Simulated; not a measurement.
YAl3 (space group P6_3/mmc)

```
CELL_PARAMETERS angstrom
      6.20798     0.00000     0.00000
     -3.10399     5.37627     0.00000
      0.00000     0.00000     4.59292
ATOMIC_POSITIONS crystal
  Y  0.33333 0.66667 0.75000
  Y  0.66667 0.33333 0.25000
  Al 0.14789 0.29579 0.25000
  Al 0.85211 0.70421 0.75000
  Al 0.85211 0.14789 0.75000
  Al 0.14789 0.85211 0.25000
  Al 0.70421 0.85211 0.25000
  Al 0.29579 0.14789 0.75000
```

The slice is a (-1 1 0 0) plane (indices of the conventional cell) through the point (0.704, 0.852, 0.250) (fractional), spanned by u = [001] and v = [110] in vectors of this cell: u (4.59 Å) and v (6.21 Å, at 90° to u). It covers one period; positions are fractions (u, v).

Computed with PBEsol (plane waves to 420 eV, PAW, scalar-relativistic). k mesh 9×9×10. Inside the PAW spheres the values are not all-electron values, and peaks at nuclei hang on which shells count as valence. This structure of YAl3 comes from the Materials Project and wasn't matched to a measured cell, so whether it has been observed is unchecked. YAl3 is run without spin polarisation. YAl3 was relaxed with its symmetry unable to fall.

Three fields on this plane, each scaled to ten steps between its own extremes (0 low, 9 high; the total valence density on a logarithmic scale, the potential cut 8 eV below its top; x marks points blanked near nuclei; v = 0 in the bottom row):

Map A
```
|xxxxx268888888862xxxx|
|xxxxx468877778864xxxx|
|xxxx15776655667751xxx|
|xxx2566643223466652xx|
|234677642000024677643|
|778887530000003578887|
|999987520000002578999|
|999987510000001578999|
|899987520000002578999|
|566777631000013677766|
|002467653100135676420|
|xxx0367654444567630xx|
|xxxx04777666677740xxx|
|xxxxx368887788863xxxx|
|xxxxx268888888862xxxx|
|xxxxx268887788862xxxx|
|xxxxx367776677763xxxx|
|xxxx04665433456640xxx|
|xxx0366530000356630xx|
|x01466640xxxx04666410|
|34567752xxxxxx2577654|
|55677752xxxxxx2577765|
|224577630xxxx03677542|
|xxx256641xxxx146652xx|
|xxxx15664211246651xxx|
|xxxxx467655556764xxxx|
|xxxxx268877778862xxxx|
|xxxxx268888888862xxxx|
```

Map B
```
|xxxxx987766667789xxxx|
|xxxxx986543345689xxxx|
|xxxx98642111124689xxx|
|xxx9863100000013689xx|
|999864100011000146899|
|988642000233200024688|
|776531001455410013567|
|776420002466420002467|
|887531001344310013578|
|998752000122100025789|
|999875200000000257899|
|xxx9874210000124789xx|
|xxxx98753222235789xxx|
|xxxxx987654456789xxxx|
|xxxxx988777777889xxxx|
|xxxxx888888888888xxxx|
|xxxxx888889988888xxxx|
|xxxx77778999987777xxx|
|xxx6666788998876666xx|
|x87765567xxxx76556778|
|99865555xxxxxx5555689|
|99865555xxxxxx5555689|
|998755556xxxx65555789|
|xxx766667xxxx766667xx|
|xxxx66778899887766xxx|
|xxxxx778899998877xxxx|
|xxxxx888889988888xxxx|
|xxxxx988888888889xxxx|
```

Map C
```
|xxxxx433222222334xxxx|
|xxxxx332222222233xxxx|
|xxxx33222222222233xxx|
|xxx3222122332212223xx|
|332211123455432111223|
|211100124677642100111|
|110000135899853100001|
|000000136899863100000|
|111000125788752100011|
|222111124566542111122|
|333221112344321112233|
|xxx3322222222222233xx|
|xxxx43222222222234xxx|
|xxxxx432222222234xxxx|
|xxxxx433333333334xxxx|
|xxxxx443333333344xxxx|
|xxxxx443344443344xxxx|
|xxxx44334444443344xxx|
|xxx4333344444433334xx|
|x44333334xxxx43333344|
|44433233xxxxxx3323344|
|44433233xxxxxx3323344|
|444333334xxxx43333344|
|xxx433334xxxx433334xx|
|xxxx43334444443334xxx|
|xxxxx433444444334xxxx|
|xxxxx443334433344xxxx|
|xxxxx433333333334xxxx|
```

### Question
Assign the maps to these fields: electron localisation function (ELF); valence electron density; electrostatic potential energy of an electron, from the cell's mean.

### Answer
A is the electrostatic potential energy of an electron, from the cell's mean; B is the electron localisation function (ELF); C is the valence electron density.
